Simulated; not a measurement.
ZrMo:
```xyz
2
Lattice="0.0000 2.7108 2.7108 2.7108 0.0000 2.7108 2.7108 2.7108 0.0000" Properties=species:S:1:pos:R:3 pbc="T T T"
Mo     0.0000     0.0000     0.0000
Zr     2.7108     2.7108     2.7108
```

Relaxed with PBEsol.

Decompose the optical modes at the zone centre into irreducible representations, and say which are infrared and Raman allowed.

Point group m-3m: Γ_opt = T1u. Infrared: T1u. Raman: none.

Assign frequencies (DFPT, DFT-PBEsol with PAW potentials).

T1u 236 cm⁻¹.

Space group Fm-3m (rock salt). The start of the workflow was typed in or built on a structure type; neither database checked (COD, Materials Project) lists it. Its standing as an ambient phase is unchecked. The cell was relaxed with PBEsol under the symmetry of its start. At this level the phase is mechanically unstable. The run is not spin-polarised. Its formation energy is positive at this level, so the cell may be metastable or incomplete. As this level gives no gap, phonon frequencies hold no LO–TO term and depend on the k-mesh and smearing (Fermi–Dirac, 0.1 eV here).

Potentials: the earlier of the program's two PAW sets. The files were generated under PBE; for other functionals the program regenerates the frozen cores, and for LDA and PBEsol the local potential too.
